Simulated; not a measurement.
**TaSnO: computed property card**

TaSnO:
```cif
data_O2Sn2Ta2
_chemical_formula_sum 'Ta2 Sn2 O2'
_space_group_name_H-M_alt 'P 1'
_space_group_IT_number 1
_cell_length_a 3.98638
_cell_length_b 3.98638
_cell_length_c 6.62368
_cell_angle_alpha 90.000
_cell_angle_beta 90.000
_cell_angle_gamma 90.000
loop_
_space_group_symop_operation_xyz
  'x, y, z'
loop_
_atom_site_label
_atom_site_type_symbol
_atom_site_fract_x
_atom_site_fract_y
_atom_site_fract_z
_atom_site_occupancy
Ta1 Ta 0.00000 0.50000 0.67434 1
Ta2 Ta 0.50000 0.00000 0.32566 1
Sn1 Sn 0.00000 0.00000 0.00000 1
Sn2 Sn 0.50000 0.50000 0.00000 1
O1 O 0.50000 0.00000 0.60593 1
O2 O 0.00000 0.50000 0.39407 1
```

Space group P4/nmm (No. 129); conventional cell a = 3.986 Å, b = 3.986 Å, c = 6.624 Å, α = 90.00°, β = 90.00°, γ = 90.00°.

Method: DFT-PBEsol with PAW potentials. The cell and atoms are relaxed at this level. Other levels are named where they apply.

**Cell and energy**

Volume per atom: 17.54 Å³
Density: 9.96 g/cm³
Formation energy from the elements (no fitted shifts): -0.20 eV/atom

**Electronic structure**

- Electronic character: metallic (no gap)
- Density of states at the Fermi level: 1.1 states/eV per atom (mean over ±0.08 eV)

The start of the workflow was typed in or built on a structure type; neither database checked (COD, Materials Project) lists it. Whether it is the stable phase at ambient conditions was not checked. The cell was relaxed with PBEsol under the symmetry of its start; whether a distortion lowers the energy is not shown. No spin polarisation was allowed. The references are the lowest solids computed at this level, not always the standard phases (solids in place of the gases). Scalar-relativistic: spin–orbit coupling is off unless named, which matters more the heavier the elements.

Potentials: the earlier of the program's two PAW sets. The files were generated under PBE; for other functionals the program regenerates the frozen cores, and for LDA and PBEsol the local potential too.
